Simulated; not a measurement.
TaS₂:
```cif
data_S6Ta3
_chemical_formula_sum 'Ta3 S6'
_space_group_name_H-M_alt 'R3m :H'
_space_group_IT_number 160
_space_group_name_Hall 'R 3 -2"'
_cell_length_a 3.29987
_cell_length_b 3.29987
_cell_length_c 17.87444
_cell_angle_alpha 90.000
_cell_angle_beta 90.000
_cell_angle_gamma 120.000
loop_
_atom_site_label
_atom_site_type_symbol
_atom_site_symmetry_multiplicity
_atom_site_Wyckoff_symbol
_atom_site_fract_x
_atom_site_fract_y
_atom_site_fract_z
_atom_site_occupancy
Ta1 Ta 3 a 0.00000 0.00000 0.83334 1
S1 S 3 a 0.00000 0.00000 0.41215 1
S2 S 3 a 0.00000 0.00000 0.58751 1
```
(The calculation used a cell of 3 atoms; values per cell refer to that cell.)

This is the PBE+D3(BJ)-relaxed structure.

Problem. All from PBE+D3(BJ) in a plane-wave PAW code, unless another level is named. Predict the highest zone-centre frequency.

Solution. 397 cm⁻¹.

Problem. Give the bulk modulus (Birch–Murnaghan fit).

Solution. 43.3 GPa.

The first step of the workflow began from a Materials Project structure, measured or hypothetical; the Crystallography Open Database copy checked does not list it. It is not the phase usual at ambient conditions (space group No. 164). The PBE+D3(BJ) relaxation kept the symmetry of its start; of distortions, only those at the zone centre were tested. The run is not spin-polarised. With an odd number of electrons in the cell and no spin polarisation, the count alone makes it a metal. As this level gives no gap, phonon frequencies hold no LO–TO term and depend on the k-mesh and smearing (Fermi–Dirac, 0.1 eV here). Scalar-relativistic: spin–orbit coupling is off unless named, which matters more the heavier the elements.

Potentials: the later of the program's two PAW sets.
